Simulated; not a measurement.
Here is an unrelaxed guess for LuScO3.

```
Lu Sc O
1.0
     4.14288    0.00000    0.00000
     0.00000    4.14288    0.00000
     0.00000    0.00000    4.14288
Lu Sc O
1 1 3
Cartesian
  0.0000 0.0000 0.0000
  2.0714 2.0714 2.0714
  2.0714 0.0000 2.0714
  0.0000 2.0714 2.0714
  2.0714 2.0714 0.0000
```

The calculation used an electronic-structure code, DFT PBE, scalar-relativistic, plane waves, PAW. Cutoff 420 eV; k points 4×4×4 on the computed 5-atom cell (Γ-centred); Gaussian smearing, width 0.10 eV; no spin polarisation.

Energies over the elements count from the elements' standard structures at the same level (O₂ as a molecule), with no fitted energy shifts.

Problem. How far from equilibrium is it?

Solution. The pressure is -13.8 GPa (it wants to contract), the largest force is 0.00 eV/Å (symmetry fixes the atoms), and the energy is −2.82 eV/atom against the elements. The shortest distance is 2.07 Å.

Problem. Is it a good guess?

Solution. A fair one: relaxing gains about 0.07 eV/atom in 8 ionic steps and ends at −2.894 eV/atom on the finer mesh. The symmetry stays Pm-3m (No. 221). The end has the cubic perovskite type. The volume per atom shrinks by 10.2 %, from 14.2 to 12.8 Å³. The shortest distance goes from 2.07 Å (Sc–O) to 2.00 Å (Sc–O). Conventional cell: a = 3.997 Å. Lu is surrounded by 12 O at 2.83 Å and 8 Sc at 3.46 Å; around Sc lie 6 O at 2.00 Å and 8 Lu at 3.46 Å; O is surrounded by 2 Sc at 2.00 Å, 4 Lu at 2.83 Å and 8 O at 2.83 Å.

The last run used an 8×8×8 mesh for its 5-atom cell and Gaussian smearing of 0.02 eV. The relaxation can't lower the symmetry of the start, and the grade says only how near the guess is to its own end. A structure relaxed within its symmetry needn't be a true minimum. Another cell of LuScO3 relaxed alike, in Cc, lies 0.51 eV/atom lower, so this cell isn't the stable form at this level.

Wall-clock times, where recorded: PBE single point (5 atoms), 2.6 s; PBE cell relaxation (3 runs, 5 to 10 atoms), 14 s to 11 min each. They ran on one thread of Arm Neoverse V1. Launch command: `dft run input.yaml --threads 1 --pin off --max-ram 2560MiB --backend cpu --events-out ev --progress --plain --runs-dir out`. Each time covers all that its run computed. The hosts were shared, so the times are rough. The program was a development build.
